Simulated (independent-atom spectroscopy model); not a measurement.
# CeP₂Ru₂: ion backscattering

Material: CeP₂Ru₂, density 8.315 g/cm³ (from a DFT-relaxed cell). Calculated for a thin film: kinematic factor at the mean atomic weight, Rutherford cross section in the laboratory frame with L'Ecuyer screening, area = atoms × cross section. Energy loss, isotope splitting and nuclear resonances are left out, resolution is ideal, and atoms about as light as the ion give no peak.

Conditions: 2 MeV ⁷Li ions, scattering angle 170°.

```tsv
energy (keV)	assignment	relative intensity	kinematic factor	cross section (b/sr)
801	P	10.7	0.4005	0.598
1518	Ru	100.0	0.7588	5.61
1639	Ce	86.8	0.8196	9.74
```

Q: How do the shares of the listed intensity compare with the atomic fractions?

A: Ru: 50.6 % of the intensity, 40.0 % of the atoms; Ce: 44.0 % of the intensity, 20.0 % of the atoms; P: 5.4 % of the intensity, 40.0 % of the atoms. The Rutherford cross section grows roughly as Z².
